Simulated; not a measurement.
The relaxed structure here is a generated cell of SiC: the first start was made by placing the elements on the sites of a structure type, and the end was not matched to a known phase here, so it may be hypothetical. Known forms of SiC include space group No. 186, 216.

The end point of a relaxation of SiC. Space group Pm-3m (No. 221), CsCl type. Method: PBE (plane waves to 420 eV, PAW, scalar-relativistic).

Space group Pm-3m (No. 221); a = 2.641 Å, b = 2.641 Å, c = 2.641 Å, α = 90.00°, β = 90.00°, γ = 90.00°

```json
[
 {"atom": "Si", "site": "1a", "symmetry": "m-3m", "x": "0.0000", "y": "0.0000", "z": "0.0000"},
 {"atom": "C", "site": "1b", "symmetry": "m-3m", "x": "0.5000", "y": "0.5000", "z": "0.5000"}
]
```

```json
{
  "volume_per_atom": "9.21 Å³",
  "density": "3.62 g/cm³",
  "band_gap": "no gap (metallic)",
  "Density of states at the Fermi level": "about 0.40 states/eV/atom (0.05 eV Fermi–Dirac broadening, 17×17×17 k-mesh)",
  "shortest_distances": "C–Si 2.29 Å; Si–Si 2.64 Å; C–C 2.64 Å",
  "k-mesh": "17×17×17"
}
```

No spin polarisation in the result.

The run could not lose the symmetry of its start: the end is stationary, and may be a saddle point rather than a minimum.

All atoms sit on sites fixed by symmetry, so only the cell could relax.
